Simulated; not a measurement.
BaSr3Zr4O12 — electric field gradients

The cell is a computed structure from the Materials Project (it need not be an observed phase).

```
CELL_PARAMETERS angstrom
5.91100 0.00000 0.00000
0.00000 8.35255 0.00000
-0.00084 0.00000 5.93701
ATOMIC_POSITIONS crystal
Ba 0.49636 0.50000 0.01255
Sr 0.00881 0.50000 0.52626
Sr 0.50635 0.00000 0.96977
Sr 0.99797 0.00000 0.47866
Zr 0.50000 0.75249 0.49717
Zr 0.00126 0.24690 0.00118
Zr 0.50000 0.24751 0.49717
Zr 0.00126 0.75310 0.00118
O 0.57447 0.50000 0.49718
O 0.94714 0.50000 0.98079
O 0.42668 0.00000 0.51178
O 0.07883 0.00000 0.02325
O 0.27070 0.72307 0.77165
O 0.21637 0.28722 0.28361
O 0.71995 0.20973 0.22037
O 0.77342 0.79107 0.72590
O 0.71995 0.79027 0.22037
O 0.77342 0.20893 0.72590
O 0.27070 0.27693 0.77165
O 0.21637 0.71278 0.28361
```

Sites (sets of like atoms) are named by element and the number of their first atom in this list.

Level of theory: DFT, PBE, plane waves and PAW, scalar-relativistic, 420 eV cutoff, Γ-centred 4×3×4 k-points, Fermi–Dirac smearing 0.02 eV.

C_Q = eQV_zz/h, which is 24.18 MHz for Q = 1 b and V_zz = 10²¹ V/m²; η = (V_xx − V_yy)/V_zz. Directions are in the Cartesian axes of the cell vectors above, for the atom listed; none is given where the gradient is under 0.02 or η is above 0.95.

```json
{"site": "Ba", "first atom": "1", "first shell": "12 O at 2.67–3.39 Å", "V_zz (10²¹ V/m²)": "-6.15", "η": "0.15", "direction of V_zz (x, y, z)": "0.89 0.00 0.45"}
{"site": "Sr2", "first atom": "2", "first shell": "6 O at 2.57–2.83 Å; also 2 O at 3.04 Å", "V_zz (10²¹ V/m²)": "-4.20", "η": "0.37", "direction of V_zz (x, y, z)": "0.80 0.00 -0.61"}
{"site": "Sr3", "first atom": "3", "first shell": "8 O at 2.55–2.95 Å; also 1 O at 3.25 Å", "V_zz (10²¹ V/m²)": "-3.47", "η": "0.02", "direction of V_zz (x, y, z)": "0.91 0.00 0.42"}
{"site": "Sr4", "first atom": "4", "first shell": "8 O at 2.54–2.96 Å; also 4 O at 3.27–3.38 Å", "V_zz (10²¹ V/m²)": "-4.43", "η": "0.20", "direction of V_zz (x, y, z)": "0.88 0.00 -0.47"}
{"site": "Zr5", "first atom": "5", "first shell": "6 O at 2.11–2.15 Å", "V_zz (10²¹ V/m²)": "-1.41", "η": "0.72", "direction of V_zz (x, y, z)": "0.97 -0.01 -0.26"}
{"site": "Zr6", "first atom": "6", "first shell": "6 O at 2.11–2.14 Å", "V_zz (10²¹ V/m²)": "-1.51", "η": "0.35", "direction of V_zz (x, y, z)": "0.51 0.65 -0.57"}
{"site": "O9", "first atom": "9", "first shell": "2 Zr at 2.15 Å, angle 156°; also 1 Sr at 2.57 Å, 2 Ba at 2.91–3.09 Å", "V_zz (10²¹ V/m²)": "0.43", "η": "0.12", "direction of V_zz (x, y, z)": "-0.31 0.00 0.95"}
{"site": "O10", "first atom": "10", "first shell": "2 Zr at 2.14 Å, angle 162°; also 2 Ba at 2.67–3.25 Å, 2 Sr at 2.72–3.26 Å", "V_zz (10²¹ V/m²)": "0.74", "η": "0.63", "direction of V_zz (x, y, z)": "-0.21 0.00 0.98"}
{"site": "O11", "first atom": "11", "first shell": "2 Zr at 2.11 Å, angle 156°; also 3 Sr at 2.54–3.25 Å", "V_zz (10²¹ V/m²)": "0.80", "η": "0.15", "direction of V_zz (x, y, z)": "0.36 0.00 0.93"}
{"site": "O12", "first atom": "12", "first shell": "2 Zr at 2.12 Å, angle 154°; also 3 Sr at 2.55–3.27 Å", "V_zz (10²¹ V/m²)": "0.73", "η": "0.02", "direction of V_zz (x, y, z)": "-0.04 0.00 1.00"}
{"site": "O13", "first atom": "13", "first shell": "2 Zr at 2.11–2.13 Å, angle 163°; also 1 Ba at 2.70 Å, 3 Sr at 2.83–3.31 Å", "V_zz (10²¹ V/m²)": "1.02", "η": "0.27", "direction of V_zz (x, y, z)": "0.58 0.61 0.54"}
{"site": "O14", "first atom": "14", "first shell": "2 Zr at 2.13 Å, angle 156°; also 2 Sr at 2.60–2.96 Å, 1 Ba at 2.91 Å", "V_zz (10²¹ V/m²)": "0.79", "η": "0.26", "direction of V_zz (x, y, z)": "0.75 0.53 -0.39"}
{"site": "O15", "first atom": "15", "first shell": "2 Zr at 2.12–2.13 Å, angle 158°; also 2 Sr at 2.62–2.85 Å, 1 Ba at 3.02 Å", "V_zz (10²¹ V/m²)": "0.84", "η": "0.54", "direction of V_zz (x, y, z)": "-0.58 0.71 -0.41"}
{"site": "O16", "first atom": "16", "first shell": "2 Zr at 2.14 Å, angle 160°; also 3 Sr at 2.64–3.04 Å", "V_zz (10²¹ V/m²)": "0.52", "η": "0.91", "direction of V_zz (x, y, z)": "-0.55 0.72 0.43"}
```

At O11 V_zz stands upright on the plane of its two bonds (within 10°).

Without spin–orbit coupling (the program notes it for Ba, Sr and Zr) the gradients can shift by some per cent, and by up to a factor of two, as the program warns.

The run took 51 s of wall time (50 s of CPU time) and 0.81 GiB at its peak, on 1 thread of Intel Xeon 6975P-C (Granite Rapids) (x86_64; 16 cores open to the job, memory cap 2.5 GiB, no GPU), a shared host with a load of 0.6 a core.
